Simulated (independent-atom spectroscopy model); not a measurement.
## X-ray reflectivity of ZnSe / Pt / HfO₂ / Cu / InP

Model calculation of the specular X-ray reflectivity by Parratt recursion with Névot-Croce roughness and Henke factors; no beam divergence or background; θ is the grazing angle of incidence, not 2θ. Photon energy 8047.8 eV; layers from the top.

```
layer  density (g/cm³)  thickness (nm)  roughness of its top (nm)
 ZnSe             4.92            13.5                       0.27
   Pt            18.94            17.1                       0.91
 HfO₂             8.88            3.15                        0.6
   Cu             8.29            22.1                       0.31
  InP             4.81       substrate                       0.72
```

| θ (°) | log₁₀ R |
| --- | --- |
| 0.07 | -0.01 |
| 0.09 | -0.01 |
| 0.11 | -0.01 |
| 0.13 | -0.01 |
| 0.15 | -0.02 |
| 0.17 | -0.02 |
| 0.19 | -0.02 |
| 0.21 | -0.03 |
| 0.23 | -0.03 |
| 0.25 | -0.04 |
| 0.27 | -0.04 |
| 0.29 | -0.06 |
| 0.31 | -0.07 |
| 0.33 | -0.11 |
| 0.35 | -0.16 |
| 0.37 | -0.23 |
| 0.39 | -0.29 |
| 0.41 | -0.26 |
| 0.43 | -0.21 |
| 0.45 | -0.19 |
| 0.47 | -0.19 |
| 0.49 | -0.21 |
| 0.51 | -0.26 |
| 0.53 | -0.36 |
| 0.55 | -0.54 |
| 0.57 | -0.84 |
| 0.59 | -1.23 |
| 0.61 | -1.59 |
| 0.63 | -1.47 |
| 0.65 | -1.21 |
| 0.67 | -1.16 |
| 0.69 | -1.28 |
| 0.71 | -1.47 |
| 0.73 | -1.70 |
| 0.75 | -2.04 |
| 0.77 | -2.10 |
| 0.79 | -1.85 |
| 0.81 | -1.82 |
| 0.83 | -2.01 |
| 0.85 | -2.34 |
| 0.87 | -2.60 |
| 0.89 | -2.61 |
| 0.91 | -2.55 |
| 0.93 | -2.70 |
| 0.95 | -3.29 |
| 0.97 | -3.23 |
| 0.99 | -2.63 |
| 1.01 | -2.44 |
| 1.03 | -2.41 |
| 1.05 | -2.41 |

The reflectivity stays below one half from 0.53° on. Away from its ends the grid shows 5 minima deeper than 0.02 in log₁₀ R, and log₁₀ R is -2.4 at 1.05°. Above the critical angle this step would barely resolve the fastest fringes.
